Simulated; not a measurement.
A distorted cell of Sc$_{3}$PbC (anti-perovskite):

```yaml
crystal:
  lattice:
    - [4.59992, 0.00000, 0.00000]
    - [0.00000, 4.59992, 0.00000]
    - [0.00000, 0.00000, 4.59992]
  atoms:
    - { symbol: Sc, position: [0.00000, 0.50000, 0.50000] }
    - { symbol: Sc, position: [0.50000, 0.00000, 0.50000] }
    - { symbol: Sc, position: [0.50000, 0.50000, 0.00000] }
    - { symbol: Pb, position: [0.00000, 0.00000, 0.00000] }
    - { symbol: C, position: [0.50000, 0.50000, 0.50000] }
```

Calculation: r2SCAN (plane waves to 500 eV, PAW, scalar-relativistic). k mesh 10×10×10 (Γ-centred), Fermi-Dirac smearing 0.05 eV. The energy includes the smearing's −TS. Compression counts positive. Sc3PbC is run without spin polarisation. Sc3PbC was relaxed with its symmetry unable to fall. Spin-orbit coupling is left out, though Pb is heavy. This structure of Sc3PbC comes from the Materials Project and wasn't matched to a measured cell, so whether it has been observed is unchecked.

Task: What is the stress tensor (GPa)?

Result: 
```
   -3.4      0.0      0.0
    0.0     -3.4      0.0
    0.0      0.0     -3.4
```
The pressure, a third of the trace, is -3.4 GPa.

Task: It is the relaxed cell scaled evenly to V/V₀ = 1.036, atoms relaxed where free. What is its energy relative to the relaxed cell?

Result: 7 meV/atom.

(A scan under strain: stresses follow from slopes of the energy per volume, elastic moduli from its curvatures.)
